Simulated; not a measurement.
Ti₂N (anti-rutile)

```
Ti2N
1.0
    4.86117     0.00000     0.00000
    0.00000     4.86117     0.00000
    0.00000     0.00000     2.97960
Ti N
4 2
Direct
  0.79698   0.20302   0.50000
  0.20302   0.79698   0.50000
  0.29698   0.29698   0.00000
  0.70302   0.70302   0.00000
  0.50000   0.50000   0.50000
  0.00000   0.00000   0.00000
```

The slice is a (010) plane (indices of the conventional cell) through the point (0.797, 0.203, 0.500) (fractional), spanned by u = [001] and v = [100] in vectors of this cell: u (2.98 Å) and v (4.86 Å, at 90° to u). It covers one period; positions are fractions (u, v).

The numbers are results of LDA (plane waves to 420 eV, PAW, scalar-relativistic), not measurements. k mesh 10×10×16. Inside the PAW spheres the values are not all-electron values, and peaks at nuclei hang on which shells count as valence. The PAW data are the program's earlier set. Ti2N is run without spin polarisation. Ti2N was relaxed with its symmetry unable to fall.

Question: Predict the map of the electrostatic potential energy of an electron, from the cell's mean on the slice.

Answer: 
```
|xxxxxxxxxx005577775500xxxxxxxx|
|xxxxxxxxxx006688886600xxxxxxxx|
|xxxxxxxx0044778888774400xxxxxx|
|xxxx000033668899998866330000xx|
|000011446677888888887766441100|
|555566667777777777777777666655|
|888888776655332222335566778888|
|999988664400000000000044668899|
|999977440000xxxxxxxx0000447799|
|9988661100xxxxxxxxxxxx00116688|
|88885500xxxxxxxxxxxxxxxx005588|
|88774400xxxxxxxxxxxxxxxx004477|
|88775500xxxxxxxxxxxxxxxx005577|
|9988661100xxxxxxxxxxxx00116688|
|998877440000xxxxxxxx0000447788|
|998888663300000000000033668888|
|888877776644331111334466777788|
|555566666666555555556666666655|
|000011445566777777776655441100|
|xxxx000033557777777755330000xx|
|xxxxxxxx0044668888664400xxxxxx|
|xxxxxxxxxx005588885500xxxxxxxx|
|xxxxxxxxxx005577775500xxxxxxxx|
|xxxxxxxxxx004477774400xxxxxxxx|
```
Scale: ten equal steps from 2.00 (start of '0') to 10.45 (end of '9'), in the order '0123456789'. Values: electrostatic potential energy of an electron, from the cell's mean, in eV. The map has 15 points along u (two characters each, u = 0 at the left) and 24 along v (v = 0 in the bottom row). Points within 0.9 Å of a nucleus are blanked (x), as the pseudised field means little there. Values under 2 eV are set to 2. The zero, the cell's mean, hangs on the PAW cores.
